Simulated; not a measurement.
A run. Input:

Input:
```yaml
crystal:
  lattice:
    - [2.9500000255, 0.0, 0.0]
    - [-1.4750000127, 2.5547749632, 0.0]
    - [0.0, 0.0, 4.6846]
  atoms:
    - { symbol: Ti, position: [0.3333333333, 0.6666666667, 0.75] }
    - { symbol: Ti, position: [0.6666666667, 0.3333333333, 0.25] }
kpoints:
  mp_grid: { grid: [13, 13, 7] }
basis: { xc_grid: 2 }
hamiltonian:
  xc: pbe
  pseudopotentials: { kind: paw }
scf:
  occupations: { method: gaussian, width: 0.1 }
relax:
  f_tol: 0.02
  max_steps: 150
  cell: {}
output: { eigenvalues: true }
```

Output (shortened):

```
Pseudopotential: Ti, paw, valence charge 12
Functional definition: PBE
Crystal: 2 atoms, lattice volume = 35.306 Å³
Basis set: ecut = 420 eV, 687 PW (Γ), exchange–correlation on 40×40×64 points (8 copies of the dense FFT grid, shifted against one another)
Bands: 16, of which v1, the nominal top of the filled ones, is band 12 counted from 1 (11 counted from 0)
Symmetry: 24 space group operations
Space group: P63/mmc (ITA 194), of the structure as read, at distance tolerance 3.3e-5 Å
k-points: 84 of 1183
SCF iter   1: F=—  HF=-4999.336175 eV  |F-HF|=—  |Δ(HF+E_count)|=         —  Δρ=4.93e-3  dr2=4.15e-3  ethr=1.77e-3  ⟨swp⟩=3.6  Hψ=5400  notcnv=0
preconditioner: auto → none
SCF iter   2: F=—  HF=-4999.335273 eV  |F-HF|=—  |Δ(HF+E_count)|=   9.02e-4  Δρ=2.48e-3  dr2=1.12e-3  ethr=1.73e-5  ⟨swp⟩=1.0  Hψ=2016  notcnv=0
SCF iter   3: F=—  HF=-4999.335416 eV  |F-HF|=—  |Δ(HF+E_count)|=   1.44e-4  Δρ=3.10e-4  dr2=1.36e-5  ethr=4.69e-6  ⟨swp⟩=2.5  Hψ=1995  notcnv=0
SCF iter   4: F=—  HF=-4999.335448 eV  |F-HF|=—  |Δ(HF+E_count)|=   3.20e-5  Δρ=7.97e-5  dr2=1.91e-6  ethr=5.66e-8  ⟨swp⟩=2.4  Hψ=2283  notcnv=0
iter 5 did not close the SCF: its close was put off for the readings that it lacked (scf_convergence_deferred on its scf_iter line)
SCF iter   5: F=-4999.335448 eV  HF=-4999.335448 eV  |F-HF|=7.86e-10  |Δ(HF+E_count)|=   5.95e-7  Δρ=1.01e-5  dr2=2.25e-8  ethr=7.95e-9  ⟨swp⟩=2.5  Hψ=2180  notcnv=0
SCF iter   6: F=-4999.335448 eV  HF=-4999.335448 eV  |F-HF|=5.09e-11  |Δ(HF+E_count)|=   5.12e-9  Δρ=9.20e-7  dr2=1.85e-10  ethr=9.36e-11  ⟨swp⟩=2.0  Hψ=4132  notcnv=0
SCF 1 converged in 6 iterations: F = -4999.335448 eV  dr2 = 1.85e-10
relax step   1: F+E_penalty+E_count = -4999.33544785 eV  Δ(F+E_penalty+E_count) = +0.000e0 eV  max|allowed force component| = 1.758e-16 eV/Å  Δτ_max = 0.0000 Å  P = -1.614 GPa  Ω = 35.306 Å³  (6 SCF iters, dr2 threshold 1.00e-7 eV, accepted)
Crystal: 2 atoms, lattice volume = 34.151 Å³
iter 1 solved again at ethr=2.28e-6 eV; its pass at ethr=3.10e-3 eV (dr2=5.48e-4 eV) is discarded
SCF iter   1: F=—  HF=-4999.334139 eV  |F-HF|=—  |Δ(HF+E_count)|=         —  Δρ=1.24e-3  dr2=5.49e-4  ethr=2.28e-6  ⟨swp⟩=2.0  Hψ=8911  notcnv=0
preconditioner: auto → none
SCF iter   2: F=—  HF=-4999.334049 eV  |F-HF|=—  |Δ(HF+E_count)|=   8.98e-5  Δρ=4.32e-4  dr2=2.94e-5  ethr=2.28e-6  ⟨swp⟩=2.8  Hψ=2190  notcnv=0
SCF iter   3: F=—  HF=-4999.334067 eV  |F-HF|=—  |Δ(HF+E_count)|=   1.76e-5  Δρ=1.48e-4  dr2=3.44e-6  ethr=1.22e-7  ⟨swp⟩=2.0  Hψ=1561  notcnv=0
iter 4 did not close the SCF: its close was put off for the readings that it lacked (scf_convergence_deferred on its scf_iter line)
SCF iter   4: F=-4999.334072 eV  HF=-4999.334072 eV  |F-HF|=8.91e-9  |Δ(HF+E_count)|=   5.17e-6  Δρ=1.36e-5  dr2=5.07e-8  ethr=1.43e-8  ⟨swp⟩=2.0  Hψ=1635  notcnv=0
iter 5 did not close the SCF: its close was put off for the readings that it lacked (scf_convergence_deferred on its scf_iter line)
SCF iter   5: F=-4999.334072 eV  HF=-4999.334072 eV  |F-HF|=6.91e-11  |Δ(HF+E_count)|=   1.59e-9  Δρ=8.92e-7  dr2=1.26e-10  ethr=2.11e-10  ⟨swp⟩=2.0  Hψ=1654  notcnv=0
SCF iter   6: F=-4999.334072 eV  HF=-4999.334072 eV  |F-HF|=9.09e-13  |Δ(HF+E_count)|=  3.64e-11  Δρ=1.96e-7  dr2=4.04e-12  ethr=1.00e-12  ⟨swp⟩=1.1  Hψ=4061  notcnv=0
SCF 2 converged in 6 iterations: F = -4999.334072 eV  dr2 = 4.04e-12
relax step   2: F+E_penalty+E_count = -4999.33407223 eV  Δ(F+E_penalty+E_count) = +1.376e-3 eV  max|allowed force component| = 2.591e-16 eV/Å  Δτ_max = 0.0000 Å  P = +2.135 GPa  Ω = 34.151 Å³  energy of the carried Pulay correction = +1.022e-4 eV  (6 SCF …
Crystal: 2 atoms, lattice volume = 34.800 Å³
iter 1 solved again at ethr=6.43e-7 eV; its pass at ethr=3.10e-3 eV (dr2=1.54e-4 eV) is discarded
SCF iter   1: F=—  HF=-4999.338206 eV  |F-HF|=—  |Δ(HF+E_count)|=         —  Δρ=6.89e-4  dr2=1.72e-4  ethr=6.43e-7  ⟨swp⟩=2.0  Hψ=8882  notcnv=0
preconditioner: auto → none
SCF iter   2: F=—  HF=-4999.338182 eV  |F-HF|=—  |Δ(HF+E_count)|=   2.46e-5  Δρ=2.46e-4  dr2=9.55e-6  ethr=6.43e-7  ⟨swp⟩=2.9  Hψ=2332  notcnv=0
SCF iter   3: F=—  HF=-4999.338197 eV  |F-HF|=—  |Δ(HF+E_count)|=   1.49e-5  Δρ=8.41e-5  dr2=1.12e-6  ethr=3.98e-8  ⟨swp⟩=2.2  Hψ=1579  notcnv=0
SCF iter   4: F=—  HF=-4999.338198 eV  |F-HF|=—  |Δ(HF+E_count)|=   1.66e-6  Δρ=7.95e-6  dr2=1.75e-8  ethr=4.67e-9  ⟨swp⟩=2.0  Hψ=1635  notcnv=0
SCF iter   5: F=—  HF=-4999.338198 eV  |F-HF|=—  |Δ(HF+E_count)|=  3.42e-10  Δρ=1.02e-6  dr2=1.88e-10  ethr=7.30e-11  ⟨swp⟩=2.1  Hψ=1712  notcnv=0
SCF iter   6: F=-4999.338198 eV  HF=-4999.338198 eV  |F-HF|=1.82e-12  |Δ(HF+E_count)|=  7.28e-11  Δρ=1.63e-7  dr2=2.20e-12  ethr=1.00e-12  ⟨swp⟩=5.0  Hψ=5029  notcnv=0
SCF 3 converged in 6 iterations: F = -4999.338198 eV  dr2 = 2.20e-12
relax step   3: F+E_penalty+E_count = -4999.33819818 eV  Δ(F+E_penalty+E_count) = -2.750e-3 eV  max|allowed force component| = 1.850e-16 eV/Å  Δτ_max = 0.0000 Å  P = -0.036 GPa  Ω = 34.800 Å³  energy of the carried Pulay correction = +4.455e-5 eV  (6 SCF iters, accepted)
Crystal: 2 atoms, lattice volume = 34.788 Å³
iter 1 solved again at ethr=3.93e-10 eV; its pass at ethr=3.10e-3 eV (dr2=9.43e-8 eV) is discarded
SCF iter   1: F=—  HF=-4999.338198 eV  |F-HF|=—  |Δ(HF+E_count)|=         —  Δρ=2.51e-5  dr2=1.58e-7  ethr=3.93e-10  ⟨swp⟩=2.5  Hψ=8882  notcnv=0
preconditioner: auto → none
iter 2 did not close the SCF: its close was put off for the readings that it lacked (scf_convergence_deferred on its scf_iter line)
SCF iter   2: F=-4999.338206 eV  HF=-4999.338206 eV  |F-HF|=4.11e-9  |Δ(HF+E_count)|=   8.06e-6  Δρ=1.10e-5  dr2=1.45e-8  ethr=3.93e-10  ⟨swp⟩=2.2  Hψ=2193  notcnv=0
iter 3 did not close the SCF: its close was put off for the readings that it lacked (scf_convergence_deferred on its scf_iter line)
SCF iter   3: F=-4999.338206 eV  HF=-4999.338206 eV  |F-HF|=4.69e-10  |Δ(HF+E_count)|=   4.57e-9  Δρ=2.93e-6  dr2=9.38e-10  ethr=6.03e-11  ⟨swp⟩=2.0  Hψ=1665  notcnv=0
iter 4 did not close the SCF: its close was put off for the readings that it lacked (scf_convergence_deferred on its scf_iter line)
SCF iter   4: F=-4999.338206 eV  HF=-4999.338206 eV  |F-HF|=8.19e-12  |Δ(HF+E_count)|=  6.58e-10  Δρ=3.72e-7  dr2=2.12e-11  ethr=3.91e-12  ⟨swp⟩=2.1  Hψ=1691  notcnv=0
iter 5 did not close the SCF: its close was put off for the readings that it lacked (scf_convergence_deferred on its scf_iter line)
SCF iter   5: F=-4999.338206 eV  HF=-4999.338206 eV  |F-HF|=9.09e-13  |Δ(HF+E_count)|=  1.36e-11  Δρ=5.76e-8  dr2=6.56e-13  ethr=1.00e-12  ⟨swp⟩=1.0  Hψ=1345  notcnv=0
SCF iter   6: F=-4999.338206 eV  HF=-4999.338206 eV  |F-HF|=9.09e-13  |Δ(HF+E_count)|=  9.09e-13  Δρ=3.99e-9  dr2=2.65e-15  ethr=1.00e-12  ⟨swp⟩=1.0  Hψ=3060  notcnv=0
SCF 4 converged in 6 iterations: F = -4999.338206 eV  dr2 = 2.65e-15
relax step   4: F+E_penalty+E_count = -4999.33820566 eV  Δ(F+E_penalty+E_count) = -7.484e-6 eV  max|allowed force component| = 4.071e-16 eV/Å  Δτ_max = 0.0000 Å  P = +0.004 GPa  Ω = 34.788 Å³  energy of the carried Pulay correction = +4.567e-5 eV  (6 SCF …
Crystal: 2 atoms, lattice volume = 34.788 Å³
iter 1 solved again at ethr=6.08e-10 eV; its pass at ethr=3.10e-3 eV (dr2=1.46e-7 eV) is discarded
SCF iter   1: F=—  HF=-4999.338149 eV  |F-HF|=—  |Δ(HF+E_count)|=         —  Δρ=1.42e-5  dr2=9.17e-9  ethr=6.08e-10  ⟨swp⟩=3.0  Hψ=9450  notcnv=0
preconditioner: auto → none
SCF iter   2: F=—  HF=-4999.338157 eV  |F-HF|=—  |Δ(HF+E_count)|=   8.08e-6  Δρ=6.98e-6  dr2=2.43e-9  ethr=3.82e-11  ⟨swp⟩=2.0  Hψ=2266  notcnv=0
SCF iter   3: F=—  HF=-4999.338157 eV  |F-HF|=—  |Δ(HF+E_count)|=   2.79e-9  Δρ=1.39e-6  dr2=3.80e-10  ethr=1.01e-11  ⟨swp⟩=2.9  Hψ=2268  notcnv=0
SCF iter   4: F=—  HF=-4999.338157 eV  |F-HF|=—  |Δ(HF+E_count)|=  7.28e-12  Δρ=4.12e-7  dr2=2.39e-11  ethr=1.58e-12  ⟨swp⟩=3.0  Hψ=2364  notcnv=0
iter 5 did not close the SCF: its close was put off for the readings that it lacked (scf_convergence_deferred on its scf_iter line)
SCF iter   5: F=-4999.338157 eV  HF=-4999.338157 eV  |F-HF|=9.09e-13  |Δ(HF+E_count)|=  1.18e-11  Δρ=1.16e-7  dr2=1.71e-12  ethr=1.00e-12  ⟨swp⟩=1.0  Hψ=1344  notcnv=0
SCF iter   6: F=-4999.338157 eV  HF=-4999.338157 eV  |F-HF|=1.82e-12  |Δ(HF+E_count)|=  9.09e-13  Δρ=2.53e-8  dr2=7.48e-14  ethr=1.00e-12  ⟨swp⟩=3.0  Hψ=4876  notcnv=0
SCF 5 converged in 6 iterations: F = -4999.338157 eV  dr2 = 7.48e-14
relax step   5: F+E_penalty+E_count = -4999.33815740 eV  Δ(F+E_penalty+E_count) = +4.827e-5 eV  max|allowed force component| = 3.146e-16 eV/Å  Δτ_max = 0.0000 Å  P = +0.007 GPa  Ω = 34.788 Å³  stress off target by 1.79e-2 GPa  SCF on the basis re-selected at …
basis re-selected at this cell: Δ(F+E_penalty+E_count) = +4.827e-5 eV, ΔP = +0.003 GPa vs the last step
the relaxation is at rest under the 24 symmetry operations that the run kept from its start: a minimum is not shown …
SCF converged after 6 iterations
Free energy (F): -4999.338157 eV
Harris-Foulkes:  -4999.338157 eV  (|F-HF|=1.82e-12)
Internal energy: -4999.327380 eV  (E = F + TS)
E sigma→0 (E₀):  -4999.332769 eV
Entropy (-TS):   -0.010777 eV (-5.389 meV/atom)
Fermi energy:    13.370128 eV
--- Per-component energies (eV) ---
  E_band       = -315.525298
  E_kinetic    = 544.634254
  E_local      = -1627.158362  (includes V_loc(G=0)·N_el)
  E_nonlocal   = 16.044727
  E_hartree    = 668.226159
  E_xc         = -194.920885
  E_vxc        = -243.853909  (∫ρ·V_xc dr)
  E_paw        = -2095.092190  (= ΣΔE_a)
  E_vpaw       = -341.644565  (= ΣTr[D̂ρ^β])
  E_aug_tail   = 0.000231  (compensation charges beyond the density's cutoff)
  E_ewald      = -2311.061314
  E_smearing   = -0.010777  (= −TS)
  E_closure    = 0.000000  (closes the sum)
  Σ components = -4999.338157   (vs F -4999.338157, Δ=0.00e0)
  [band-id]    e_kinetic+e_local+e_nonlocal+2·e_hartree+e_vxc+e_vpaw+e_augmentation_tail = -315.525306   (vs E_band -315.525298, Δ=-7.83e-6)
--- Forces (eV/Å), atoms counted from 1 ---
  atom   1  Ti     0.00000000     0.00000000     0.00000000
  atom   2  Ti     0.00000000     0.00000000     0.00000000
  max |Σ_I F_I| component: 3.70e-17 eV/Å
--- Stress (GPa, compression-positive) ---
        0.017876       0.000000       0.000000
        0.000000       0.017876       0.000000
        0.000000       0.000000      -0.015184
  P = ⅓ Tr σ = 0.0069 GPa (0.069 kbar)
--- Band table (eV; the first three rows and the last of 84) ---
  k-point 0: bands = ["-43.4597", "-43.3224", "-20.0643", "-19.4219", "-19.4219", "-19.3560", "-19.3211", "-19.3211", "7.1762", "10.6782", "14.1148", "14.1349", "14.1349", "14.2471", "14.6336", "14.6336"]
  k-point 1: bands = ["-43.4530", "-43.3293", "-20.0306", "-19.4170", "-19.4170", "-19.3925", "-19.3262", "-19.3262", "7.3479", "10.5864", "13.8394", "14.0589", "14.0589", "14.1523", "14.5417", "14.5417"]
  k-point 2: bands = ["-43.4341", "-43.3485", "-19.9353", "-19.4940", "-19.4030", "-19.4030", "-19.3402", "-19.3402", "7.8428", "10.2055", "13.4241", "13.8991", "13.9716", "13.9716", "14.3319", "14.3319"]
  k-point 83: bands = ["-43.3126", "-43.3097", "-19.8800", "-19.8735", "-19.7053", "-19.6570", "-19.4611", "-19.4509", "11.8790", "11.9252", "12.3910", "12.5234", "13.1049", "13.2144", "14.8925", "15.2229"]
--- Relaxed structure (4 steps of the walk, 3 accepted, 1 SCFs on fresh bases) ---
  F+E_penalty+E_count = -4999.33815740 eV   max|allowed force component| = 3.146e-16 eV/Å   (the final SCF, on the basis selected at the relaxed cell)
  cell:  # Å, volume = 34.7876 Å³
    - [2.9379825189426736, -2.8749873060009988e-11, 0.0]
    - [-1.4689912594464385, 2.544367497293326, 0.0]
    - [0.0, 0.0, 4.653661792125623]
  atoms:
    - { symbol: Ti, position: [0.33333333333333326, 0.6666666666666666, 0.75] }
    - { symbol: Ti, position: [0.6666666666666665, 0.3333333333333333, 0.25] }
```

Cost: around 14 core-seconds (rough) on shared cores.

Space group P6_3/mmc (hcp (Mg type)). The cell was relaxed with PBE under the symmetry of its start. The run is not spin-polarised.

Potentials: the later of the program's two PAW sets.

The program is a plane-wave DFT code.
